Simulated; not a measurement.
SiO2 in space group C222_1 (No. 20; Si on 8c, O on 8c, O on 4a, O on 4b) at seven volumes, the unnamed program at the r²SCAN level (PAW), shape and atoms relaxed at each. One row is withheld.

```
V (Å³/atom)  P (GPa)  gap on the k-mesh (eV)
-----------  -------  ----------------------
13.536          2.28                    6.51
13.982          1.36                    6.45
14.428          0.61                    6.39
14.874          0.01                    6.33
15.321         -0.52                    6.27
15.767         -0.92                    6.19
16.213             ?                       ?
```

### Question
Fit the shown pressures and predict the withheld one.

### Answer
P = (3/2)B₀(x^(7/2) − x^(5/2))[1 + (3/4)(B′ − 4)(x − 1)] with x = (V₀/V)^(2/3). Least squares on the six rows gives V₀ = 14.872 Å³/atom, B₀ = 18.6 GPa, B′ = 5.61. At V = 16.213, x = 0.9441 and P = -1.26 GPa. The run itself gave -1.34 GPa.

### Question
Do the same for the gap.

### Answer
A parabola in y = ln(V/V₀) gives E_g = 6.33 + (-2.2)y + (-3)y² eV; at y = 0.0863 that is 6.12 eV. The run gave 6.11 eV.

The first step of the workflow began from a Materials Project structure, measured or hypothetical; the Crystallography Open Database files this formula in space group No. 20, but the cells were not matched. It is not the phase usual at ambient conditions (quartz, space group No. 152 or 154). The r²SCAN relaxation kept the symmetry of its start; of distortions, only those at the zone centre were tested.

Potentials: the earlier of the program's two PAW sets. The files were generated under PBE; for other functionals the program regenerates the frozen cores, and for LDA and PBEsol the local potential too.
